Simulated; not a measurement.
**Computed energy against volume: AlNi3 (space group P6_3/mmc)**

AlNi₃ (space group P6_3/mmc)

```xyz
8
Lattice="5.0044 0.0000 0.0000 -2.5022 4.3339 0.0000 0.0000 0.0000 4.0266" Properties=species:S:1:pos:R:3 pbc="T T T"
Al     2.5022     1.4446     1.0066
Al     0.0000     2.8893     3.0199
Ni     1.2337     0.7123     3.0199
Ni     1.2685     3.6216     1.0066
Ni     0.0000     1.4245     1.0066
Ni     2.5022     2.9094     3.0199
Ni     3.7707     0.7123     3.0199
Ni    -1.2685     3.6216     1.0066
```

E(V) scan at fixed shape, V₀ the volume above. The atoms relax within the cell's symmetry.

Computed with PBEsol (plane waves to 420 eV, PAW, scalar-relativistic). k mesh 11×11×12 (Γ-centred), Fermi-Dirac smearing 0.05 eV. The energy includes the smearing's −TS. Compression counts positive. With the shape held, the modulus is that of even scaling; a crystal free to change shape is softer. AlNi3 was relaxed with its symmetry unable to fall. Relaxed AlNi3 ends ferromagnetic. This structure of AlNi3 comes from the Materials Project and wasn't matched to a measured cell, so whether it has been observed is unchecked; the measured ambient cells at hand have space group No. 221. The magnetic order is the one the run started from; other orders were not tried. ΔE is measured from the relaxed starting cell.

```csv
V (Å³/atom),ΔE (meV/atom),P (GPa),moment (μB/cell)
9.825,84,27.2,0.82
10.007,56,21.5,0.85
10.188,35,16.4,0.87
10.370,19,11.7,0.89
10.552,8,7.4,0.92
10.734,2,3.5,0.93
10.916,0,0.0,0.95
11.098,2,-3.2,0.97
11.280,7,-6.2,0.99
11.462,16,-8.9,1.00
11.644,27,-11.3,1.02
11.826,41,-13.5,1.04
12.008,58,-15.5,1.05
```

What the scan shows:

Pressure at the smallest volume: 27.2 GPa
Energy cost of the largest compression: 84 meV/atom
Energy cost of the largest expansion: 58 meV/atom
Bulk modulus at fixed cell shape B₀ (third-order Birch-Murnaghan fit): 203 GPa
Pressure derivative B₀′ (fit): 4.6
Equilibrium volume of the fit: 10.92 Å³/atom
Pressure for 5 % compression (fit): 11.7 GPa

The 13 points together took very roughly 60 core-minutes.

(A scan under strain: stresses follow from slopes of the energy per volume, elastic moduli from its curvatures.)
